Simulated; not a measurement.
A starting guess for HgS:

```xyz
2
Lattice="3.6045 0.0000 0.0000 -1.8023 3.1216 0.0000 0.0000 0.0000 3.5178" Properties=species:S:1:pos:R:3 pbc="T T T"
Hg     0.0000     0.0000     0.0000
S      1.8023     1.0405     1.7589
```

What pressure does PBE in a plane-wave PAW code find here?

8.5 GPa.

Cell and atoms are relaxed under the start's symmetry. What changes?

The volume grows by 12.4 % and the energy changes by -65 meV/atom; space group P-6m2. Structure at the end of this first relaxation, on a coarse k-mesh:
```xyz
2
Lattice="3.8358 0.0000 0.0000 -1.9179 3.3219 0.0000 0.0000 0.0000 3.4931" Properties=species:S:1:pos:R:3 pbc="T T T"
Hg     0.0000     0.0000     0.0000
S      1.9179     1.1073     1.7465
```

The cell is a constructed one: a structure type filled with these elements; neither database checked (COD, Materials Project) lists it. COD files the formula under space group No. 152, 154, 166, 216, so this cell is another polymorph or a model. Its standing as an ambient phase is unchecked. The cell was relaxed with PBE under the symmetry of its start; its stability against distortions is not shown here. Spin–orbit coupling is left out wherever it is not named.

Potentials: the later of the program's two PAW sets.
